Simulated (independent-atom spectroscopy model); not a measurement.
Simulated primary fluorescence of a thick homogeneous sample (Sherman equation, xraylib cascade cross sections); no secondary enhancement or detector response. Only a fixed set of main lines is modelled (Kα, Kβ; from Sc Lℓ, Lη, Lα, Lβ1-4,6,15, Lγ1-3; from Gd Mα and Mβ, which are rough), and Siegbahn partners within 80 eV are merged at their weighted mean. Lines under 1 keV or 0.3 % are left out. Conditions: 17.479 keV photons, incidence 30°, take-off 60° from the surface.

Q: Which composition gives this spectrum?

| energy (keV) | relative intensity |
| --- | --- |
| 2.307 | 16.6 |
| 2.464 | 1.2 |
| 3.795 | 2.9 |
| 4.142 | 1.5 |
| 4.285 | 100.0 |
| 4.620 | 69.6 |
| 4.690 | 43.8 |
| 4.781 | 1.1 |
| 4.935 | 21.0 |
| 5.281 | 8.2 |
| 5.549 | 6.6 |

A. Cs₂S₃
B. CsS₃
C. CsS
D. Cs₂S

A: B. Assignments: 2.307 S Kα1,2, 2.464 S Kβ1,3, 3.795 Cs Lℓ, 4.142 Cs Lη, 4.285 Cs Lα1,2, 4.620 Cs Lβ1, 4.690 Cs Lβ3,4, 4.781 Cs Lβ6, 4.935 Cs Lβ2,15, 5.281 Cs Lγ1, 5.549 Cs Lγ2,3. In a thick sample the intensity ratios also depend on absorption in the matrix, so the composition follows only by matching a full calculation.
